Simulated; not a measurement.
Input:

Input:
```yaml
crystal:
  lattice:
    - [2.9942178225, 0.0, 0.0]
    - [-1.4971089112, 2.5930686987, 0.0]
    - [0.0, 0.0, 9.7664464163]
  atoms:
    - { symbol: Li, position: [0.0, 0.0, 0.0] }
    - { symbol: Li, position: [0.0, 0.0, 0.5] }
    - { symbol: Li, position: [0.3333333333, 0.6666666667, 0.25] }
    - { symbol: Li, position: [0.6666666667, 0.3333333333, 0.75] }
kpoints:
  mp_grid: { grid: [16, 16, 5] }
  band_path:
    path:
      - [[0.0, 0.0, 0.0], [0.5, 0.0, 0.0], [0.3333333333, 0.3333333333, 0.0], [0.0, 0.0, 0.0], [0.0, 0.0, 0.5], [0.5, 0.0, 0.5], [0.3333333333, 0.3333333333, 0.5], [0.0, 0.0, 0.5]]  # Γ-M-K-Γ-A-L-H-A
      - [[0.5, 0.0, 0.5], [0.5, 0.0, 0.0]]  # L-M
      - [[0.3333333333, 0.3333333333, 0.5], [0.3333333333, 0.3333333333, 0.0]]  # H-K
    npoints: 12
basis: { xc_grid: 2 }
hamiltonian:
  xc: lda
  pseudopotentials: { kind: paw }
scf:
  n_extra_bands: 8
  convergence: { dr2_threshold: 0.0000000001 }
  occupations: { method: gaussian, width: 0.1 }
checkpoint: { write: metal.run }
output:
  forces: true
  stress: true
  eigenvalues: true
  cutoff_correction: 700 eV
  dos:
    e_range: [-15.0, 12.0]
    de: 0.05
    nscf_kmesh: { grid: [24, 24, 7] }
    projected: { site_lists: { cell: [Li] } }
```

Output (shortened):

```
Pseudopotential: Li, paw, valence charge 3
Functional definition: SPW92
Crystal: 4 atoms, lattice volume = 75.829 Å³
Basis set: ecut = 420 eV, 1425 PW (Γ), exchange–correlation on 48×48×144 points (8 copies of the dense FFT grid, shifted against one another)
Bands: 14, of which v1, the nominal top of the filled ones, is band 6 counted from 1 (5 counted from 0)
Symmetry: 24 space group operations
Space group: P63/mmc (ITA 194), of the structure as read, at distance tolerance 4.2e-5 Å
k-points: 90 of 1280
SCF iter   1: F=—  HF=-806.593654 eV  |F-HF|=—  |Δ(HF+E_count)|=         —  Δρ=4.60e-3  dr2=4.41e-3  ethr=1.77e-3  ⟨swp⟩=4.1  Hψ=5846  notcnv=0  defer=9
preconditioner: auto → none
SCF iter   2: F=—  HF=-806.578804 eV  |F-HF|=—  |Δ(HF+E_count)|=   1.49e-2  Δρ=2.06e-3  dr2=9.46e-4  ethr=3.67e-5  ⟨swp⟩=2.3  Hψ=2537  notcnv=0  defer=26
SCF iter   3: F=—  HF=-806.576174 eV  |F-HF|=—  |Δ(HF+E_count)|=   2.63e-3  Δρ=1.55e-4  dr2=1.38e-5  ethr=7.89e-6  ⟨swp⟩=2.0  Hψ=1613  notcnv=0  defer=26
SCF iter   4: F=—  HF=-806.576182 eV  |F-HF|=—  |Δ(HF+E_count)|=   8.78e-6  Δρ=5.01e-5  dr2=4.73e-6  ethr=1.15e-7  ⟨swp⟩=1.8  Hψ=1181  notcnv=0  defer=26
SCF iter   5: F=—  HF=-806.576182 eV  |F-HF|=—  |Δ(HF+E_count)|=   3.85e-7  Δρ=2.39e-6  dr2=5.83e-9  ethr=3.94e-8  ⟨swp⟩=1.6  Hψ=1147  notcnv=0  defer=26
SCF iter   6: F=—  HF=-806.576182 eV  |F-HF|=—  |Δ(HF+E_count)|=   3.47e-7  Δρ=3.84e-7  dr2=1.03e-10  ethr=4.86e-11  ⟨swp⟩=1.4  Hψ=1128  notcnv=0  defer=26
SCF iter   7: F=-806.576182 eV  HF=-806.576182 eV  |F-HF|=6.82e-13  |Δ(HF+E_count)|=  1.69e-11  Δρ=2.00e-8  dr2=9.12e-13  ethr=1.00e-12  ⟨swp⟩=6.3  Hψ=4318  notcnv=0
SCF 1 converged in 7 iterations: F = -806.576182 eV  dr2 = 9.12e-13
NSCF: frozen V_eff on 111 k-points
NSCF: frozen V_eff on 244 k-points
SCF converged after 7 iterations
Free energy (F): -806.576182 eV
Harris-Foulkes:  -806.576182 eV  (|F-HF|=6.82e-13)
Internal energy: -806.566829 eV  (E = F + TS)
E sigma→0 (E₀):  -806.571506 eV
Entropy (-TS):   -0.009353 eV (-2.338 meV/atom)
Estimated correction to a cutoff of 700 eV: -0.000943 eV
Fermi energy:    1.101353 eV
--- Per-component energies (eV) ---
  E_band       = -355.902871
  E_kinetic    = 85.579372
  E_local      = -518.842321  (includes V_loc(G=0)·N_el)
  E_nonlocal   = -132.239031
  E_hartree    = 153.368081
  E_xc         = -39.783310
  E_vxc        = -51.842853  (∫ρ·V_xc dr)
  E_paw        = -73.892742  (= ΣΔE_a)
  E_vpaw       = -45.294223  (= ΣTr[D̂ρ^β])
  E_aug_tail   = 0.000025  (compensation charges beyond the density's cutoff)
  E_ewald      = -280.756903
  E_smearing   = -0.009353  (= −TS)
  E_closure    =  0.000000  (closes the sum)
  Σ components = -806.576182   (vs F -806.576182, Δ=0.00e0)
  [band-id]    e_kinetic+e_local+e_nonlocal+2·e_hartree+e_vxc+e_vpaw+e_augmentation_tail = -355.902868   (vs E_band -355.902871, Δ=2.61e-6)
--- Forces (eV/Å), atoms counted from 1 ---
  atom   1  Li     0.00000000     0.00000000     0.00000000
  atom   2  Li     0.00000000     0.00000000     0.00000000
  atom   3  Li     0.00000000     0.00000000     0.00000000
  atom   4  Li     0.00000000     0.00000000     0.00000000
  max |Σ_I F_I| component: 2.31e-18 eV/Å
--- Stress (GPa, compression-positive) ---
       -0.001121       0.000000       0.000000
        0.000000      -0.001121       0.000000
        0.000000       0.000000       0.005199
  P = ⅓ Tr σ = 0.0010 GPa (0.010 kbar)
--- Band table (eV; the first three rows and the last of 90) ---
  k-point 0: bands = ["-44.3765", "-44.3638", "-44.3629", "-44.3502", "-2.4671", "-1.3457", "-1.3450", "1.0687", "4.3059", "9.4503", "9.4556", "14.0114", "14.0114", "14.6219"]
  k-point 1: bands = ["-44.3759", "-44.3675", "-44.3593", "-44.3508", "-2.4221", "-1.7478", "-0.8596", "0.8245", "4.6620", "8.0004", "11.0022", "14.0467", "14.0467", "14.4925"]
  k-point 2: bands = ["-44.3740", "-44.3711", "-44.3556", "-44.3527", "-2.2872", "-2.0623", "-0.3034", "0.2897", "5.5313", "6.6780", "12.6018", "14.1487", "14.1487", "14.1577"]
  k-point 89: bands = ["-44.3451", "-44.3449", "-44.3434", "-44.3432", "2.3413", "2.4837", "3.4617", "3.5398", "3.6814", "3.9224", "5.3367", "5.3415", "7.6465", "7.7761"]
```

Cost: about 13 core-seconds (a rough figure) on shared cores.

Space group P6_3/mmc (dhcp (α-La type)). The first step of the workflow began from a Materials Project structure, measured or hypothetical; the Crystallography Open Database files this formula in space group No. 194, but the cells were not matched. It is not the phase usual at ambient conditions (space group No. 229). The LDA relaxation kept the symmetry of its start; its stability against distortions is not shown here.

Potentials: the later of the program's two PAW sets.

The program is a plane-wave DFT code.
